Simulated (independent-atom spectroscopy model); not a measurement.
Calculated: specular X-ray reflectivity by Parratt recursion with Névot-Croce roughness and Henke factors; no beam divergence or background; θ is the grazing angle of incidence, not 2θ. Photon energy 8047.8 eV (λ = 1.5406 Å).

Task: A film of W lies on InP (density 4.81 g/cm³, roughness 0.54 nm). What thickness, density and surface roughness give this curve?

```tsv
θ (°)	log₁₀ R
0.1	-0.01
0.15	-0.02
0.2	-0.03
0.25	-0.04
0.3	-0.05
0.35	-0.07
0.4	-0.09
0.45	-0.12
0.5	-0.18
0.55	-0.36
0.6	-1.05
0.65	-1.18
0.7	-1.11
0.75	-1.55
0.8	-2.51
0.85	-2.00
0.9	-1.80
0.95	-2.00
1	-2.62
1.05	-3.53
1.1	-2.67
1.15	-2.48
1.2	-2.63
1.25	-3.15
1.3	-4.80
1.35	-3.50
1.4	-3.14
1.45	-3.17
1.5	-3.50
1.55	-4.42
1.6	-4.70
1.65	-3.89
1.7	-3.74
1.75	-3.90
1.8	-4.38
1.85	-5.64
1.9	-4.84
1.95	-4.42
2	-4.39
2.05	-4.63
2.1	-5.19
2.15	-5.82
2.2	-5.24
2.25	-5.01
2.3	-5.06
2.35	-5.35
2.4	-5.88
2.45	-6.07
2.5	-5.75
2.55	-5.65
2.6	-5.75
2.65	-6.05
2.7	-6.44
2.75	-6.49
2.8	-6.33
2.85	-6.31
2.9	-6.45
2.95	-6.72
3	-6.99
3.05	-7.02
```

Result: The curve was made with thickness 14.9 nm, density 18.66 g/cm³ and roughness 0.72 nm. In a fit the fringe spacing fixes the thickness, the fringe contrast, and the critical angle where the film's is the higher one, the density, and the decay at high angle the roughness. Three successive clear minima on this grid, from 2.15° to 2.75°, give λ/(2Δsin θ) ≈ 15 nm without a refraction correction.
